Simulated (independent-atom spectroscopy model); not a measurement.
# X-ray fluorescence of Er₂Si₄Mo₃

Material: Er₂Si₄Mo₃, density 8.224 g/cm³ (from a DFT-relaxed cell). Calculated with the Sherman equation for a thick sample under monochromatic light: primary fluorescence only, ideal detector. Only a fixed set of main lines is modelled (Kα, Kβ; from Sc Lℓ, Lη, Lα, Lβ1-4,6,15, Lγ1-3; from Gd Mα and Mβ, which are rough), and Siegbahn partners within 80 eV are merged at their weighted mean. Lines under 1 keV or 0.3 % are left out.

Input settings:

```yaml
task: "xrf"
elements: ["Er", "Si", "Mo"]
counts: [2, 4, 3]
density: 8.224   # g/cm^3
photon_energy: 17.479   # keV
incidence_angle: 60   # deg
take_off_angle: 40   # deg
```

Conditions: 17.479 keV photons, incidence 60°, take-off 40° from the surface.

```
energy (keV)  assignment  relative intensity  depth (μm)
       1.405    Er Mα1,2                 1.7        0.47
       1.449       Er Mβ                0.37        0.28
       2.293    Mo Lα1,2                0.66        0.41
       6.151       Er Lℓ                 3.3         2.7
       6.944    Er Lα1,2               100.0         3.5
       7.058       Er Lη                 1.7         3.6
       7.745      Er Lβ4                15.2         4.5
       7.811      Er Lβ1                80.9         4.6
       7.909      Er Lβ6                 1.4         4.7
       7.939      Er Lβ3                21.8         4.7
       8.189   Er Lβ2,15                24.3         5.0
       9.088      Er Lγ1                12.5         4.0
       9.412    Er Lγ2,3                 7.0         3.5
```

The depth is the 1/e sampling depth of each line in this geometry.

No peak is listed for Si: its lines are not excited, lie outside the range or fall under the cut.
